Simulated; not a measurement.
A run. Input:

Input:
```yaml
crystal:
  lattice:
    - [4.0189018461, 0.0, 0.0]
    - [0.0, 4.0189018461, 0.0]
    - [0.0, 0.0, 4.1557779135]
  atoms:
    - { symbol: Ca, position: [0.5, 0.5, 0.5] }
    - { symbol: Nb, position: [0.0, 0.0, 0.0] }
    - { symbol: O, position: [0.5, 0.0, 0.0] }
    - { symbol: O, position: [0.0, 0.5, 0.0] }
    - { symbol: F, position: [0.0, 0.0, 0.5] }
kpoints:
  mp_grid: { grid: [8, 8, 7] }
  band_path:
    path:
      - [[0.0, 0.0, 0.0], [0.0, 0.5, 0.0], [0.5, 0.5, 0.0], [0.0, 0.0, 0.0], [0.0, 0.0, 0.5], [0.0, 0.5, 0.5], [0.5, 0.5, 0.5], [0.0, 0.0, 0.5]]  # Γ-X-M-Γ-Z-R-A-Z
      - [[0.0, 0.5, 0.0], [0.0, 0.5, 0.5]]  # X-R
      - [[0.5, 0.5, 0.0], [0.5, 0.5, 0.5]]  # M-A
    npoints: 8
basis: { xc_grid: 2 }
hamiltonian:
  xc: pbesol
  pseudopotentials: { paw: { folder: ./paw }, kind: paw_fr }
magnetization: { noncollinear: true, spin_orbit: true }
scf:
  n_extra_bands: 12
  convergence: { dr2_threshold: 0.0000000001 }
  occupations: { method: gaussian, width: 0.05 }
output: { eigenvalues: true }
```

Output (shortened):

```
Pseudopotential: Ca, paw, valence charge 10
Pseudopotential: Nb, paw, valence charge 13
Pseudopotential: O, paw, valence charge 6
Pseudopotential: F, paw, valence charge 7
Functional definition: PBEsol
non-collinear run that drives no moment, with spin-orbit …
Crystal: 5 atoms, lattice volume = 67.122 Å³
Basis set: ecut = 420 eV, 1325 PW (Γ), exchange–correlation on 54×54×60 points (8 copies of the dense FFT grid, shifted against one another)
Bands: 54, of which v1, the nominal top of the filled ones, is band 42 counted from 1 (41 counted from 0)
Symmetry: 16 space group operations + 16 with time reversal
k-points: 60 of 448
Projection manifold: j_resolved (fully-relativistic pseudo-atomic orbitals)
SCF iter   1: F=—  HF=-8224.070443 eV  |F-HF|=—  |Δ(HF+E_count)|=         —  Δρ=2.37e-1  dr2=4.64e1  dr2_m=0.00e0 (ungated)  ethr=3.10e-3  |M|=0.00e0 ∫|m|=0.00e0 μB  |m|>n=0.0e0 m-floor=0.0e0 τ_xc=0.0e0  β_m=0.30  ⟨swp⟩=10.2  Hψ=9603  notcnv=0
preconditioner: auto → Kerker (q_TF=auto, 2.523 Å⁻¹)
spin=Noncollinear: Kerker preconditioning applied to the charge; magnetization (m_x, m_y, m_z) channels mix plain (no charge-response kernel on spin).
SCF iter   2: F=—  HF=-8217.603721 eV  |F-HF|=—  |Δ(HF+E_count)|=    6.47e0  Δρ=5.11e-2  dr2=3.02e0  dr2_m=0.00e0 (ungated)  ethr=3.10e-3  |M|=0.00e0 ∫|m|=0.00e0 μB  |m|>n=0.0e0 m-floor=0.0e0 τ_xc=0.0e0  β_m=0.33  ⟨swp⟩=3.8  Hψ=4113  notcnv=0  defer=242
SCF iter   3: F=—  HF=-8217.193515 eV  |F-HF|=—  |Δ(HF+E_count)|=   4.10e-1  Δρ=3.52e-2  dr2=1.23e0  dr2_m=0.00e0 (ungated)  ethr=3.10e-3  |M|=0.00e0 ∫|m|=0.00e0 μB  |m|>n=0.0e0 m-floor=0.0e0 τ_xc=0.0e0  β_m=0.66  ⟨swp⟩=2.1  Hψ=2708  notcnv=0  defer=290
SCF iter   4: F=—  HF=-8216.853966 eV  |F-HF|=—  |Δ(HF+E_count)|=   3.40e-1  Δρ=1.49e-2  dr2=2.47e-1  dr2_m=0.00e0 (ungated)  ethr=2.93e-3  |M|=0.00e0 ∫|m|=0.00e0 μB  |m|>n=0.0e0 m-floor=0.0e0 τ_xc=0.0e0  β_m=0.62  ⟨swp⟩=3.4  Hψ=3274  notcnv=0  defer=298
SCF iter   5: F=—  HF=-8216.797686 eV  |F-HF|=—  |Δ(HF+E_count)|=   5.63e-2  Δρ=6.36e-3  dr2=3.61e-2  dr2_m=0.00e0 (ungated)  ethr=5.88e-4  |M|=0.00e0 ∫|m|=0.00e0 μB  |m|>n=0.0e0 m-floor=0.0e0 τ_xc=0.0e0  β_m=0.81  ⟨swp⟩=2.4  Hψ=2619  notcnv=0  defer=312
SCF iter   6: F=—  HF=-8216.794607 eV  |F-HF|=—  |Δ(HF+E_count)|=   3.08e-3  Δρ=2.00e-3  dr2=3.63e-3  dr2_m=0.00e0 (ungated)  ethr=8.59e-5  |M|=0.00e0 ∫|m|=0.00e0 μB  |m|>n=0.0e0 m-floor=0.0e0 τ_xc=0.0e0  β_m=0.90  ⟨swp⟩=2.8  Hψ=2616  notcnv=0  defer=308
SCF iter   7: F=—  HF=-8216.794462 eV  |F-HF|=—  |Δ(HF+E_count)|=   1.45e-4  Δρ=1.68e-3  dr2=1.70e-3  dr2_m=0.00e0 (ungated)  ethr=8.64e-6  |M|=0.00e0 ∫|m|=0.00e0 μB  |m|>n=0.0e0 m-floor=0.0e0 τ_xc=0.0e0  β_m=0.78  ⟨swp⟩=2.0  Hψ=2449  notcnv=0  defer=304
SCF iter   8: F=—  HF=-8216.794170 eV  |F-HF|=—  |Δ(HF+E_count)|=   2.91e-4  Δρ=5.16e-4  dr2=2.29e-4  dr2_m=0.00e0 (ungated)  ethr=4.04e-6  |M|=0.00e0 ∫|m|=0.00e0 μB  |m|>n=0.0e0 m-floor=0.0e0 τ_xc=0.0e0  β_m=0.89  ⟨swp⟩=2.1  Hψ=2234  notcnv=0  defer=298
SCF iter  14: F=-8216.794203 eV  HF=-8216.794203 eV  |F-HF|=1.09e-11  |Δ(HF+E_count)|=  2.06e-10  Δρ=1.97e-7  dr2=4.78e-11  dr2_m=0.00e0 (ungated)  ethr=1.00e-12  |M|=0.00e0 ∫|m|=0.00e0 μB  |m|>n=0.0e0 m-floor=0.0e0 τ_xc=0.0e0  ⟨swp⟩=9.9  Hψ=5802  notcnv=0
SCF 1 converged in 14 iterations: F = -8216.794203 eV  dr2 = 4.78e-11
NSCF: frozen V_eff on 75 k-points
SCF converged after 14 iterations
Magnetization: |M| = 0.0000 μB,  M = (+0.0000, +0.0000, +0.0000) μB
Absolute magnetization: 0.0000 μB (∫|m|)
  site 0: m = (+0.0000, +0.0000, +0.0000) μB, |m| = 0.0000 μB  (R = 1.17 Å)
  site 1: m = (+0.0000, +0.0000, +0.0000) μB, |m| = 0.0000 μB  (R = 0.83 Å)
  site 2: m = (+0.0000, +0.0000, +0.0000) μB, |m| = 0.0000 μB  (R = 0.83 Å)
  site 3: m = (+0.0000, +0.0000, +0.0000) μB, |m| = 0.0000 μB  (R = 0.83 Å)
  site 4: m = (+0.0000, +0.0000, +0.0000) μB, |m| = 0.0000 μB  (R = 0.86 Å)
Free energy (F): -8216.794203 eV
Harris-Foulkes:  -8216.794203 eV  (|F-HF|=1.09e-11)
Internal energy: -8216.790617 eV  (E = F + TS)
E sigma→0 (E₀):  -8216.792410 eV
Entropy (-TS):   -0.003586 eV (-0.717 meV/atom)
Fermi energy:    12.679356 eV
--- Per-component energies (eV) ---
  E_band       = -278.347921
  E_kinetic    = 1162.481426
  E_local      = -2792.139805  (includes V_loc(G=0)·N_el)
  E_nonlocal   = 379.193050
  E_hartree    = 979.637947
  E_xc         = -508.926883
  E_vxc        = -638.077467  (∫ρ·V_xc dr)
  E_paw        = -4382.052162  (= ΣΔE_a)
  E_vpaw       = -349.083415  (= ΣTr[D̂ρ^β])
  E_aug_tail   = 0.002252  (compensation charges beyond the density's cutoff)
  E_ewald      = -3055.408302
  E_core_change = 0.421860  (= ΣΔE_core)
  E_smearing   = -0.003586  (= −TS)
  E_closure    = 0.000000  (closes the sum)
  Σ components = -8216.794203   (vs F -8216.794203, Δ=0.00e0)
  [band-id]    e_kinetic+e_local+e_nonlocal+2·e_hartree+e_vxc+e_vpaw+e_augmentation_tail = -278.348067   (vs E_band -278.347921, Δ=-1.46e-4)
--- Band table (eV; the first three rows and the last of 60) ---
  k-point 0: bands = ["-43.6650", "-43.6650", "-30.6834", "-30.6834", "-21.3879", "-21.3879", "-19.3360", "-19.3360", "-19.3175", "-19.3175", "-14.9767", "-14.9767", "-11.9866", "-11.9866", "-11.6281", "-11.6281", "-11.5715", "-11.5715", "-8.0677", "-8.0677", …
  k-point 1: bands = ["-43.6644", "-43.6644", "-30.6830", "-30.6830", "-21.4063", "-21.4063", "-19.4034", "-19.4034", "-19.3166", "-19.3166", "-14.8051", "-14.8051", "-11.9908", "-11.9908", "-11.6275", "-11.6275", "-11.5867", "-11.5867", "-8.0408", "-8.0408", …
  k-point 2: bands = ["-43.6632", "-43.6632", "-30.6821", "-30.6821", "-21.4493", "-21.4493", "-19.5370", "-19.5370", "-19.3143", "-19.3143", "-14.4282", "-14.4282", "-12.0014", "-12.0014", "-11.6263", "-11.6263", "-11.6189", "-11.6189", "-7.9812", "-7.9812", …
  k-point 59: bands = ["-43.6581", "-43.6581", "-30.6740", "-30.6740", "-21.5564", "-21.5564", "-19.6934", "-19.6934", "-19.5073", "-19.5073", "-14.1243", "-14.1243", "-12.0348", "-12.0348", "-11.6865", "-11.6865", "-11.6099", "-11.6099", "-6.7675", …
```

Cost: about 120 core-seconds (a rough figure) on shared cores.

Space group P4/mmm. The start of the workflow was typed in or built on a structure type; neither database checked (COD, Materials Project) lists it. Its standing as an ambient phase is unchecked. Symmetry was held in the PBEsol relaxation. At this level the phase is dynamically unstable (imaginary phonons). No spin polarisation was allowed.

Potentials: the earlier of the program's two PAW sets. The files were generated under PBE; for other functionals the program regenerates the frozen cores, and for LDA and PBEsol the local potential too.

The program is a plane-wave DFT code.
